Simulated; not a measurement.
Clean, relaxed (110) surface of Cu, space group Fm-3m (No. 225) (top face towards +c; atoms held fixed, by place in the list: 1, 2, 3):

```yaml
crystal:
  lattice:
    - [2.51968, 0.00000, 0.00000]
    - [0.00000, 3.56337, 0.00000]
    - [0.00000, 0.00000, 23.29921]
  atoms:
    - { symbol: Cu, position: [0.50000, 0.50000, 0.36482] }
    - { symbol: Cu, position: [0.00000, 0.00000, 0.41889] }
    - { symbol: Cu, position: [0.50000, 0.50000, 0.47296] }
    - { symbol: Cu, position: [0.00000, 0.00000, 0.52639] }
    - { symbol: Cu, position: [0.50000, 0.50000, 0.58284] }
    - { symbol: Cu, position: [0.00000, 0.00000, 0.63114] }
```

All numbers below come from an electronic-structure code, DFT PBEsol, scalar-relativistic, plane waves, PAW. Plane waves to 420 eV, a k mesh through Γ of 11×8×1 on the computed 6-atom cell and Gaussian smearing (0.10 eV); no spin polarisation. A dipole correction removes the field between periodic images along c.

E_ads counts from the clean slab and the free adsorbate (spin-polarised where it has unpaired electrons); negative means bound. With the adsorbate the cell is lengthened along c to keep the vacuum.

(1) B (atom) is put at the hollow (over Cu) at (0.50, 0.50) site, one adsorbate per 9.0 Å². What structure does it relax to?

Each end is the local minimum or symmetric point that its start leads to. The slab is only 6.3 Å thick, so the energies aren't converged with thickness.

For at least one of the starts the bottom face's work function also shifts by over 0.1 eV: the slab is too thin to screen the adsorbate, so the work functions aren't converged with thickness.

The adsorbed runs have no spin polarisation, so weakly bound open-shell ends lie too high.

## Answers

(1) E_ads = -5.62 eV. Contacts: B–Cu 1.98 Å, B–Cu 2.19 Å.

```
CELL_PARAMETERS angstrom
2.51968 0.00000 0.00000
0.00000 3.56337 0.00000
0.00000 0.00000 25.29921
ATOMIC_POSITIONS crystal
Cu 0.50000 0.50000 0.33598
Cu 0.00000 0.00000 0.38578
Cu 0.50000 0.50000 0.43557
Cu 0.00000 0.00000 0.48586
Cu 0.50000 0.50000 0.53419
Cu 0.00000 0.00000 0.60374
B 0.50000 0.50000 0.61250
```

Wall-clock times, where recorded: PBEsol cell relaxation, 2.3 s on 4 threads; PBEsol single point, 2.8 min on one thread; PBEsol relaxation (4 runs, 6 to 7 atoms), 2.1 to 6 min each on 2 threads. They ran on various Arm Neoverse and Intel Xeon processors (where recorded). Launch command of the longest: `dft run input.yaml --threads 2 --pin off --max-ram 5120MiB --backend cpu --events-out ev --progress --plain --runs-dir out`. This isn't a like-for-like benchmark. Some hosts were shared with other jobs. The program was a development build.
